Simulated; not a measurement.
Cu$_{3}$N:
```
CELL_PARAMETERS angstrom
      3.81896     0.00000     0.00000
      0.00000     3.81896     0.00000
      0.00000     0.00000     3.81896
ATOMIC_POSITIONS crystal
  N  0.00000 0.00000 0.00000
  Cu 0.50000 0.00000 0.00000
  Cu 0.00000 0.00000 0.50000
  Cu 0.00000 0.50000 0.00000
```

Relaxed with HSE06. Special points in fractions of this cell's reciprocal vectors: Γ (0.000, 0.000, 0.000); X (0.000, 0.500, 0.000); M (0.500, 0.500, 0.000); R (0.500, 0.500, 0.500).

Problem. List the band energies nearest the valence-band maximum at these points for DFT-HSE06 with PAW potentials.

Solution. In eV from the valence-band maximum; about four levels below and three above (degenerate sets whole), none deeper than 8.9 eV; points with the same levels are listed once.

```csv
k,below,above
Γ,-2.67 -2.67 -2.67 -2.56,2.26 6.88 6.88
X,-2.74 -2.67 -1.83 -1.83,3.02 4.62 8.61 8.61
M,-2.62 -1.38 -1.38 -0.94,0.97 5.29 6.38 6.38
R,-2.66 -2.66 -2.66 0.00 0.00 0.00,1.84 1.84 1.84
```

Space group Pm-3m. The cell keeps a stress of up to 0.2 GPa. The cell was relaxed with HSE06 under the symmetry of its start. No spin polarisation was allowed. The volume moved by 25 % from the start of the relaxation. The hybrid was solved on a coarse mesh, the path and, where they were found, the r²SCAN edge points; its band edges are the extreme levels among these.

Potentials: the later of the program's two PAW sets.
